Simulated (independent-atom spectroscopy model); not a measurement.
**Angle-resolved photoemission from 2.8 nm AlAs on InP**

Model calculation of the angle-resolved photoelectron peak ratio of a uniform film on a substrate, with effective attenuation lengths from TPP-2M inelastic mean free paths (nominal band gaps) corrected for elastic scattering by the single-scattering albedo, Dirac-Hartree-Slater cross sections, magic-angle geometry in the dipole approximation. Angles are from the surface normal. Film AlAs (3.36 g/cm³) on InP (4.81 g/cm³), photon energy 1486.7 eV, peaks As 3p3/2 (film) and In 3d5/2 (substrate).

Attenuation lengths: 2.68 nm for the film peak in the film, 2.15 nm for the substrate peak in the film and 1.98 nm in the substrate.

The ratio is R = R∞·[1 − exp(−d/(L_f cos θ))]/exp(−d/(L_s cos θ)), with L_f and L_s the first two lengths and R∞ = 0.2770 the ratio of the bulk signals, which holds the third.

```
emission angle (°)  film/substrate ratio
                 0                 0.659
                10                 0.678
                20                 0.741
                30                 0.871
                40                  1.12
                45                  1.34
                50                  1.68
                55                  2.24
```
